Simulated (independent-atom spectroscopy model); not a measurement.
**X-ray reflectivity of Ga₂O₃ / TiO₂ / Cr / Si**

Model calculation of the specular X-ray reflectivity by Parratt recursion with Névot-Croce roughness and Henke factors; no beam divergence or background; θ is the grazing angle of incidence, not 2θ. Photon energy 17479.3 eV; layers from the top.

```
layer  density (g/cm³)  thickness (nm)  roughness of its top (nm)
Ga₂O₃             5.75            14.4                       0.72
 TiO₂             3.91            2.13                       0.53
   Cr             6.99            5.32                       0.59
   Si             2.33       substrate                       0.33
```

```
θ (°)  log₁₀ R
 0.07    -0.02
 0.09    -0.02
 0.11    -0.04
 0.13    -0.06
 0.15    -0.14
 0.17    -1.01
 0.19    -0.89
 0.21    -0.94
 0.23    -1.88
 0.25    -1.80
 0.27    -1.38
 0.29    -1.53
 0.31    -2.16
 0.33    -3.08
 0.35    -2.33
 0.37    -2.30
 0.39    -2.71
 0.41    -3.44
 0.43    -3.21
 0.45    -3.24
 0.47    -4.20
 0.49    -3.70
 0.51    -3.03
 0.53    -2.92
 0.55    -3.14
 0.57    -3.65
 0.59    -3.68
 0.61    -3.38
 0.63    -3.38
 0.65    -3.71
 0.67    -4.52
 0.69    -4.56
 0.71    -4.20
 0.73    -4.37
 0.75    -5.27
 0.77    -4.97
 0.79    -4.42
 0.81    -4.38
 0.83    -4.67
 0.85    -4.93
 0.87    -4.68
 0.89    -4.54
 0.91    -4.66
 0.93    -4.98
 0.95    -5.09
 0.97    -4.91
 0.99    -4.88
 1.01    -5.04
 1.03    -5.23
 1.05    -5.21
 1.07    -5.13
 1.09    -5.19
 1.11    -5.39
 1.13    -5.57
 1.15    -5.59
 1.17    -5.60
 1.19    -5.73
 1.21    -5.89
 1.23    -5.88
 1.25    -5.80
```

The reflectivity stays below one half from 0.17° on. Away from its ends the grid shows 12 minima deeper than 0.02 in log₁₀ R, and log₁₀ R is -5.8 at 1.25°.
